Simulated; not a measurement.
GaFe₂: from a guess to a relaxed structure

These are results of DFT PBE, scalar-relativistic, plane waves, PAW, not measurements. Cutoff 420 eV, Gaussian smearing, Γ-centred meshes. Cell and atoms relax first on a coarse mesh and then on a finer one. In between, the cell is made exact in the group found at 0.06 Å. In metals the finer mesh still leaves noise of several meV/atom or more. The steps can't lower the symmetry of their start. Collinear spin, starting moments Fe 4.0 (×2) μB.

The guess for GaFe₂ was made by a generator: random cell by space group and Wyckoff sites (R-3m, No. 166). The dimensions are guesses.

Space group R-3m:H (No. 166). a = 3.770 Å, b = 3.770 Å, c = 11.586 Å, α = 90.00°, β = 90.00°, γ = 120.00°
| atom | site | symmetry | x | y | z |
| --- | --- | --- | --- | --- | --- |
| Ga | 3b | -3m | 0.6667 | 0.3333 | 0.8333 |
| Fe | 6c | 3m | 0.3333 | 0.6667 | 0.8721 |

Energies over the elements count from the elements' standard structures at the same level, with no fitted energy shifts.

Q: Which structure results?

A: The symmetry stays R-3m (No. 166). The volume per atom shrinks by 14.1 %, from 15.8 to 13.6 Å³. The shortest distance goes from 2.22 Å (Ga–Fe) to 2.45 Å (Fe–Fe). The ratio c/a of the conventional cell changes by a factor of 0.55. The energy falls by about 0.87 eV/atom (the start's value is from the coarse mesh). Conventional cell: a = 4.370 Å, c = 7.408 Å. Around Ga lie 8 Fe at 2.48–2.52 Å; around Fe lie 4 Fe at 2.45–2.52 Å and 4 Ga at 2.48–2.52 Å.

```
Ga Fe
1.0
     2.18476    1.26137    2.46929
    -2.18476    1.26137    2.46929
     0.00000   -2.52275    2.46929
Ga Fe
1 2
Direct
  0.50000 0.50000 0.50000
  0.16517 0.16517 0.16517
  0.83483 0.83483 0.83483
```

Q: How does it come out in energy, and is it a metal?

A: The formation energy is +0.18 eV/atom and the gap on the 12×12×12 mesh of the 3-atom cell is 0 eV (a metal). The net moment per atom is 1.60 μB and the moment by site is Fe 2.4 (×2) μB.

A positive value: parting into the elements would lower its energy.

The last run used collinear spin and Gaussian smearing of 0.10 eV. Another magnetic order may lie lower. Symmetry constrained the relaxation, so the result can be a saddle point. In all, the 3 runs took 10 min on 1 thread of Intel(R) Xeon(R) Processor @ 2.50GHz (Skylake/Cascade Lake), with other jobs on the host. Site moments count only spheres around the atoms; the net moment includes the space between them.
